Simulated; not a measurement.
**CdSiP2: a jump of Na**

All numbers below come from an electronic-structure code, DFT PBE, scalar-relativistic, plane waves, PAW. (420 eV cutoff, 2×2×2 k-mesh, shifted by half a step, Gaussian smearing of 0.02 eV, no spin polarisation)

Host crystal, relaxed:

```
Cd Si P
1.0
    -2.86225    2.86225    5.28981
     2.86225   -2.86225    5.28981
     2.86225    2.86225   -5.28981
Cd Si P
2 2 4
Direct
  0.75000 0.25000 0.50000
  0.00000 0.00000 0.00000
  0.50000 0.50000 0.00000
  0.25000 0.75000 0.50000
  0.87500 0.82940 0.45440
  0.17060 0.62500 0.04560
  0.37500 0.42060 0.54560
  0.57940 0.12500 0.95440
```

In a supercell of 16 host sites with charge +1, interstitial Na hops to an equivalent place, moving 3.90 Å between the relaxed ends. Climbing-image nudged elastic band at fixed cell with images 0 (start) to 4 (end), the path measured over all atoms, converged to 0.05 eV/Å; the order of the saddle wasn't checked, and the small cell leaves errors of about a tenth of an eV.

Supercell rows in host cell vectors: -1 -1 -1; 0 0 -1; 1 -1 0. Na was set at (0.000, 0.500, 0.536) of the host cell.

At the relaxed start Na has 2 P at 2.50 Å, 2 P at 2.55 Å, 1 Cd at 2.75 Å, 3 Si at 2.92 Å, 2 Cd at 2.92 Å.

Question: How high is the barrier, and where does the atom pass?

Answer: 0.93 eV at image 3, where Na has 1 P at 2.44 Å, 1 P at 2.49 Å, 1 Cd at 2.63 Å, 1 Si at 2.73 Å, 1 P at 2.76 Å, 1 Si at 3.00 Å.

Cost: 1 run of about 11 core-minutes, on Arm Neoverse V1 (shared hosts).